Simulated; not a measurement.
## Al4NiPt3: balancing the decomposition

Level of theory: DFT PBE, scalar-relativistic, plane waves, PAW. All cells share a 420 eV cutoff and Γ-centred k meshes spaced at most about 0.3 Å⁻¹ (about 0.25 or finer for metals, 2π included). No spin polarisation.

Formation energies are uncorrected and refer to the elements' standard structures at the same level.

Temperature and zero-point effects are left out. These runs have no spin–orbit coupling, which can matter for Pt.

A trial structure of Al4NiPt3 (reached from: Ni/Pt ordered on a cell of AlNi; relaxed: space group P4/mmm (No. 123), a = 3.040 Å, c = 12.220 Å) has a formation energy of -0.848 eV/atom. At its composition the lowest mixture among the elements and 21 reference phases computed alike (others may be missing) consists of these:

```json
{"phase": "AlNi (P4/mmm)", "source": "Materials Project", "ΔE_f (eV/atom)": "-0.653"}
{"phase": "AlPt (P2_13)", "source": "Materials Project", "ΔE_f (eV/atom)": "-1.033"}
```

**Question.** Write the balanced decomposition and find its energy per atom, per formula unit and per mole of formula units.

**Answer.** Balancing Al, Ni and Pt gives Al4NiPt3 → AlNi + 3 AlPt. The left side holds 8 atoms, and the products take 2/8 (AlNi) and 6/8 (AlPt) of them. The mixture therefore lies at 2/8 × (-0.653) + 6/8 × (-1.033) = -0.938 eV/atom. The reaction energy is -0.938 − (-0.848) = -0.090 eV/atom. Times 8 atoms that is -0.720 eV per Al4NiPt3, and times 96.485 it is -69 kJ per mole of Al4NiPt3. Decomposition is downhill, so the trial structure is unstable against this mixture.
